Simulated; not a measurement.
Calculated with an electronic-structure code: LuBi2ClO4, single run

Run with:

```bash
dft run input.yaml --threads 1 --pin off --max-ram 2560MiB --backend cpu --events-out ev --progress --plain --runs-dir out
```

Input:

```yaml
crystal:
  lattice:
    - [3.82017218, 0.00707543, 0.00058574]
    - [0.00707543, 3.82572091, -0.00321466]
    - [0.00135651, -0.00744646, 8.84609752]
  atoms:
    - { symbol: Cl, position: [0.005514, 0.037504, 0.511679] }
    - { symbol: Lu, position: [0.018057, 0.970133, 0.002478] }
    - { symbol: O, position: [0.52088, 0.048937, 0.850186] }
    - { symbol: O, position: [0.035259, 0.49399, 0.862531] }
    - { symbol: O, position: [0.554743, 0.937623, 0.164784] }
    - { symbol: O, position: [0.009402, 0.526812, 0.171266] }
    - { symbol: Bi, position: [0.52354, 0.425105, 0.731653] }
    - { symbol: Bi, position: [0.479362, 0.616667, 0.283853] }
kpoints:
  mp_grid: { grid: [6, 6, 2], shift: [0.5, 0.5, 0.5] }
magnetization:
  spin_polarized: false
scf:
  occupations: { method: fermi_dirac }
hamiltonian:
  pseudopotentials: { kind: paw }
  xc: r2scan
basis:
  ecutwfc: 500
output:
  forces: true
  stress: true
  eigenvalues: true
```

Origin of the cell: a known structure type with other elements, at an estimated volume, so it need not be a known compound.

The smearing width isn't typed, so it takes its default of 0.1 eV.

Output (shortened):

```
Pseudopotentials: kind: paw
Pseudopotential: Cl, paw, valence charge 7, recommended cutoff 500 eV (meta_gga), Cl.paw
Pseudopotential: Lu, paw, valence charge 25, recommended cutoff 500 eV (meta_gga), Lu.paw
Pseudopotential: O, paw, valence charge 6, recommended cutoff 500 eV (meta_gga), O.paw
Pseudopotential: Bi, paw, valence charge 15, recommended cutoff 500 eV (meta_gga), Bi.paw
Functional definition: r2SCAN
  exchange = r2scan_x(k0 = k0, k1 = k1, a1 = a1)
  correlation = r2scan_c
Crystal: 8 atoms, lattice volume = 129.284 Å³
Basis set: ecut = 500 eV, 3247 PW (Γ), exchange–correlation on 120×120×288 points (64 copies of the dense FFT grid, shifted against one another)
Bands: 52, of which v1, the nominal top of the filled ones, is band 43 counted from 1 (42 counted from 0)
[… 15 lines left out …]
Initial density: superposition of atomic densities (neutral atoms: chi_scale 0, normalization atom), corrected by the library's trained network
Functional: x = r2scan, c = r2scan; τ floored in thin density (d = 2e-4 eV/Å³)
SCF iter   1: F=—  HF=-42925.559329 eV  Δρ=8.15e-3  dr2=6.78e-2  dr2_τ=4.66e-1  defer=1
SCF iter   2: F=—  HF=-42925.721561 eV  Δρ=5.20e-3  dr2=2.27e-2  dr2_τ=3.84e-3  defer=64
SCF iter   3: F=—  HF=-42925.713078 eV  Δρ=3.31e-3  dr2=8.18e-3  dr2_τ=6.98e-4  defer=28
SCF iter   4: F=—  HF=-42925.712859 eV  Δρ=1.01e-3  dr2=1.17e-3  dr2_τ=9.50e-5  defer=28
SCF iter   5: F=—  HF=-42925.712822 eV  Δρ=2.25e-4  dr2=6.89e-5  dr2_τ=6.70e-6  defer=6
SCF iter   6: F=—  HF=-42925.712832 eV  Δρ=1.04e-4  dr2=1.43e-5  dr2_τ=1.37e-6  defer=6
SCF iter   7: F=—  HF=-42925.712834 eV  Δρ=4.26e-5  dr2=2.14e-6  dr2_τ=2.59e-7  defer=6
SCF iter   8: F=—  HF=-42925.712834 eV  Δρ=1.20e-5  dr2=1.70e-7  dr2_τ=1.67e-8  defer=6
SCF iter   9: F=-42925.712834 eV  HF=-42925.712834 eV  Δρ=2.73e-6  dr2=9.65e-9  dr2_τ=7.54e-10
SCF 1 converged in 9 iterations: F = -42925.712834 eV  dr2 = 9.65e-9
SCF converged after 9 iterations
Free energy (F): -42925.712834 eV
Harris-Foulkes:  -42925.712834 eV  (|F-HF|=1.81e-9)
Internal energy: -42925.712834 eV  (E = F + TS)
E sigma→0 (E₀):  -42925.712834 eV
Entropy (-TS):   -0.000000 eV (-0.000 meV/atom)
Fermi energy:    11.328561 eV
--- Per-component energies (eV) ---
  E_band       = -217.809773
  E_kinetic    = 1909.037395
  E_local      = -14523.578503  (includes V_loc(G=0)·N_el)
  E_nonlocal   = 1928.102983
  E_hartree    = 5973.387402
  E_xc         = -900.792016
  E_vxc        = -1170.682997  (∫ρ·V_xc dr)
  E_paw        = -30073.684879  (= ΣΔE_a)
  E_vpaw       = -378.659173  (= ΣTr[D̂ρ^β])
  E_aug_tail   = 0.003700  (compensation charges beyond the density's cutoff)
  E_vtau       = 71.192015  (kinetic-family band-sum trace: ∫τ·v_τ [+ j·A + Jᵃ·Aᵃ] dr)
  E_ewald      = -7240.353362
  E_core_change = 2.164447  (= ΣΔE_core)
  E_smearing   = -0.000000  (= −TS)
  Σ components = -42925.712834   (vs F -42925.712834, Δ=0.00e0)
--- Forces (eV/Å), atoms counted from 1 ---
  atom   1  Cl     0.096530    -0.094409     0.254213
  atom   2  Lu     0.009066     0.752120     0.298170
  atom   3  O      0.301367    -8.283909     6.053041
  atom   4  O     -0.544254     0.543080     0.095464
  atom   5  O      1.663442    16.244705   -13.743564
  atom   6  O      0.350097    -1.459902    -1.233512
  atom   7  Bi     0.162363     7.573840    -6.084643
  atom   8  Bi    -2.038607   -15.275535    14.360811
  max |Σ_I F_I| component: 2.07e-5 eV/Å
--- Stress (GPa, compression-positive) ---
        8.059370       3.044099      -3.479663
        3.044093      40.938332     -30.998442
       -3.479660     -30.998439      25.981572
  P = ⅓ Tr σ = 24.9931 GPa (249.931 kbar)
```

Caveats: no spin-orbit coupling, though heavy elements are present; the given cell is far from equilibrium, with atoms too close or a volume far off.

It ran for 74 s on 1 thread of Arm Neoverse V1 (shared host), peak memory 0.71 GiB, from the program's own first density.
